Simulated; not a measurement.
## Relaxing an invented WF₆ structure

The calculation used DFT PBE, scalar-relativistic, plane waves, PAW. Cutoff 420 eV, Gaussian smearing, Γ-centred meshes. Cell and atoms relax first on a coarse mesh, the cell is then made exact in the group found at 0.06 to 0.08 Å, and last on a converged mesh; the steps can't lower the symmetry of their start. No spin polarisation.

A trial structure of WF₆ was built thus: random cell by space group and Wyckoff sites (R-3, No. 148). The dimensions are guesses.

```xyz
7
Lattice="2.8499 1.6454 3.7914 -2.8499 1.6454 3.7914 0.0000 -3.2908 3.7914" Properties=species:S:1:pos:R:3 pbc="T T T"
W     0.0000    0.0000    5.6870
F    -1.2657   -0.3446    2.9263
F     0.9313   -0.9239    2.9263
F     0.3345    1.2684    2.9263
F     1.2657    0.3446    8.4478
F    -0.9313    0.9239    8.4478
F    -0.3345   -1.2684    8.4478
```

The zero of energy is the elements' standard structures at the same level (F₂ as a molecule); no fitted shifts are applied.

Task: What does it relax into?

Result: The symmetry stays R-3 (No. 148). The volume per atom grows by 31.0 %, from 15.2 to 20.0 Å³. The shortest distance goes from 2.00 Å (F–F) to 1.85 Å (W–F). The ratio c/a of the conventional cell changes by a factor of 1.32. The end is written in a standard setting, so origin, axes and order of atoms can differ from the start's. Conventional cell: a = 5.685 Å, c = 14.976 Å. W has 6 F at 1.85 Å; around F lies 1 W at 1.85 Å.

```
W F
1.0
     2.84256    1.64115    4.99214
    -2.84256    1.64115    4.99214
     0.00000   -3.28230    4.99214
W F
1 6
Cartesian
  0.0000 0.0000 7.4882
  0.7466 1.3189 6.4186
  0.7689 -1.3060 6.4186
  -1.5155 -0.0129 6.4186
  -0.7466 -1.3189 8.5578
  -0.7689 1.3060 8.5578
  1.5155 0.0129 8.5578
```

Task: How does it come out in energy, and is it a metal?

Result: The formation energy is −2.723 eV/atom and the gap on the 6×6×6 mesh of the 7-atom cell is 5.18 eV.

A negative formation energy is needed for stability but isn't enough: competing phases decide.

The last run used Gaussian smearing of 0.02 eV. No dispersion correction is applied, so the spacing and binding between layers, chains or molecules are poorly described. These runs have no spin–orbit coupling, which can matter for W. Kohn–Sham gaps at this level usually fall short of measured ones. A later test with randomly moved atoms came back to the same energy, though modes that don't fit the test's cell weren't probed.

Of two of the runs behind this (PBE cell relaxation; inputs of 7 atoms), the shorter took 16 s of wall time and the longer 2 min, on one thread of Intel Xeon 6975P-C (Granite Rapids). Launch command: `dft run input.yaml --threads 1 --pin off --max-ram 2560MiB --backend cpu --events-out ev --progress --plain --runs-dir out`. The hosts were shared with other jobs. The program was a development build.
